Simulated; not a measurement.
C2H:
```
CELL_PARAMETERS angstrom
      2.51757     0.00000     0.00000
     -1.25879     2.18028     0.00000
      0.00000     0.00000    36.00000
ATOMIC_POSITIONS crystal
  C  0.66667 0.33333 0.46493
  C  0.00000 0.00000 0.47844
  C  0.00000 0.00000 0.52156
  C  0.33333 0.66667 0.53507
  H  0.66667 0.33333 0.43432
  H  0.33333 0.66667 0.56568
```
Free-standing layer in the xy plane with vacuum along z and no interaction between images.

Relaxed with r²SCAN+D4. Plane-wave PAW r²SCAN+D4 gives a gap of 3.47 eV.

**Question.** What gap does HSE06 give on the same cell (PAW)?

**Answer.** 3.83 eV, 0.36 eV more. The hybrid was solved on a coarser mesh and at special points; its gap is the smallest among all of these.

Cost on shared cores: the r²SCAN+D4 run (SCF on a 18×18×1 mesh, then bands and DOS) about 100 core-seconds (a rough figure), the HSE06 run (SCF on 9×9×1, then a few points) roughly 4 core-minutes; the tasks are unlike.

Space group P-3m1 (diamond (111) sheet of 2 bilayers). The layer was typed in or built on a layer type; whether it exists free-standing was not checked. The cell was relaxed with r²SCAN+D4 under the symmetry of its start; its stability against distortions is not shown here.

Potentials: the later of the program's two PAW sets.
